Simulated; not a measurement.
SnSe2 — field gradients at the nuclei

The cell is a structure deposited in the COD, its atoms then relaxed with PBE in this cell.

```yaml
crystal:
  lattice:
    - [3.81100, 0.00000, 0.00000]
    - [-1.90550, 3.30042, 0.00000]
    - [0.00000, 0.00000, 6.13600]
  atoms:
    - { symbol: Sn, position: [0.00000, 0.00000, 0.00000] }
    - { symbol: Se, position: [0.33333, 0.66667, 0.26170] }
    - { symbol: Se, position: [0.66667, 0.33333, 0.73830] }
```

Atoms are numbered from 1 in the order listed; like atoms form one site, named after its first atom.

Method: Kohn–Sham DFT, r2SCAN, plane waves and PAW, scalar-relativistic, 500 eV cutoff, Γ-centred 13×13×7 k-points, Fermi–Dirac smearing 0.02 eV.

C_Q = eQV_zz/h, which is 24.18 MHz for Q = 1 b and V_zz = 10²¹ V/m²; η = (V_xx − V_yy)/V_zz.

```
site  atoms (order as listed)     first shell  V_zz (10²¹ V/m²)     η  C_Q (MHz)
  Sn                        1  6 Se at 2.72 Å            -0.097  0.00          –
  Se                     2, 3  3 Sn at 2.72 Å             -5.09  0.00          –
```

An axis of threefold or higher order runs through Sn and Se, so V_zz lies along it and η is zero.

Sn, Se have no stable isotope with a ground-state quadrupole moment in the table, so no C_Q is given.

The largest force is 0.3 eV/Å, so the atoms aren't at the calculated equilibrium and relaxing them would move these values. Without spin–orbit coupling (the program notes it for Sn) the gradients can shift by some per cent, and by up to a factor of two, as the program warns. With these PAW files V_zz is typically within 2 to 3 % of all-electron values, but misses above 10 % occur on Sn.

Time and hardware: the run behind this (3 atoms in its input) took 44 s on one thread of Arm Neoverse V2, with a peak memory of 0.69 GiB. Command: `dft run input.yaml --threads 1 --pin off --max-ram 3072MiB --backend cpu --events-out ev --progress --plain --runs-dir out`. The host was shared with other jobs. The program was a development build.
